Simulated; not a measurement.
Sb:
```xyz
2
Lattice="2.1646 1.2497 3.8004 -2.1646 1.2497 3.8004 0.0000 -2.4994 3.8004" Properties=species:S:1:pos:R:3 pbc="T T T"
Sb     0.0000     0.0000     2.6528
Sb     0.0000     0.0000     8.7483
```

Relaxed with r²SCAN+D4. Special points in fractions of this cell's reciprocal vectors: Γ (0.000, 0.000, 0.000); T (0.500, 0.500, 0.500); H2 (0.761, 0.239, 0.500); H0 (0.500, -0.239, 0.239); L (0.500, 0.000, 0.000); S0 (0.369, -0.369, 0.000); S2 (0.631, 0.000, 0.369); F (0.500, 0.000, 0.500).

**Question.** List the band energies nearest the Fermi level at these points for the unnamed program at the r²SCAN+D4 level (PAW).

**Answer.** In eV from the Fermi level; about four levels below and three above (degenerate sets whole), none deeper than 8.9 eV; points with the same levels are listed once.

```csv
k,below,above
Γ,-5.00 -2.32 -2.05 -2.05,2.00 2.65 2.65
T,-1.55 -1.55 -0.42,0.08 0.08 1.20
H2,-5.24 -5.07 -0.98,0.73 4.78 4.86
L,-2.24 -2.12 -0.43 -0.15,0.26 0.51 7.96
S0,-5.54 -3.41 -3.12,2.81 3.23 4.43
F,-8.39 -5.64 -4.00 -3.92,1.67 4.98 5.72
```

Space group R-3m (A7 (α-As type)). Symmetry was held in the r²SCAN+D4 relaxation. The Fermi level of a semimetal is unsure by some 0.05 eV on such meshes. Scalar-relativistic: spin–orbit coupling is off unless named, which matters more the heavier the elements.

Potentials: the earlier of the program's two PAW sets. The files were generated under PBE; for other functionals the program regenerates the frozen cores, and for LDA and PBEsol the local potential too.
